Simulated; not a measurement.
CrSBr:
```xyz
6
Lattice="3.5265 0.0000 0.0000 0.0000 4.7414 0.0000 0.0000 0.0000 8.0559" Properties=species:S:1:pos:R:3 pbc="T T T"
Cr     1.7632     0.0000     7.0437
Cr     0.0000     2.3707     1.0123
S      1.7632     2.3707     7.4575
S      0.0000     0.0000     0.5984
Br     0.0000     0.0000     5.2635
Br     1.7632     2.3707     2.7924
```
The run is spin-polarised.

Relaxed with r²SCAN+D4.

Question: Give charges and volumes of the independent atoms from Bader basins, r²SCAN+D4 in a plane-wave PAW code.

Answer: 

```tsv
atom	Bader charge (e)	Bader volume (Å³)
Cr1	+1.43	9.8
S3	-0.91	23.0
Br5	-0.52	34.5
```

Space group Pmmn. The workflow started from a Materials Project entry (that database holds measured and hypothetical structures alike); the Crystallography Open Database copy checked does not list it. Its standing as an ambient phase is unchecked. Symmetry was held in the r²SCAN+D4 relaxation; its stability against distortions is not shown here. Spin order of the final state: ferromagnetic, chosen from 5 collinear starts compared on coarse meshes (ties went to the first, and starts can fall back to one state), not a proven ground state. Other orbital occupations within this spin state were not tried. No Hubbard U is applied.

Potentials: the later of the program's two PAW sets.
